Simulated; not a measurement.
HfSi:
```
HfSi
1.0
    3.25072     0.00000     0.00000
    0.00000     3.25072     0.00000
    0.00000     0.00000     3.25072
Hf Si
1 1
Direct
  0.00000   0.00000   0.00000
  0.50000   0.50000   0.50000
```

This is the PBEsol-relaxed structure.

**Question.** All from the unnamed program at the PBEsol level (PAW), unless another level is named. Estimate the electronic character.

**Answer.** metallic (no gap).

**Question.** Predict the formation energy from the elements (no fitted shifts).

**Answer.** -0.32 eV/atom.

**Question.** Next, the gap with spin–orbit coupling?

**Answer.** none (metallic).

Space group Pm-3m (CsCl type). The cell is a constructed one: a structure type filled with these elements; neither database checked (COD, Materials Project) lists it. COD files the formula under space group No. 62, so this cell is another polymorph or a model. Whether it is the stable phase at ambient conditions was not checked. The cell was relaxed with PBEsol under the symmetry of its start. At this level the phase is mechanically unstable. No spin polarisation was allowed. The references are the lowest solids computed at this level, not always the standard phases. Scalar-relativistic: spin–orbit coupling is off unless named, which matters more the heavier the elements.

Potentials: the earlier of the program's two PAW sets. The files were generated under PBE; for other functionals the program regenerates the frozen cores, and for LDA and PBEsol the local potential too.
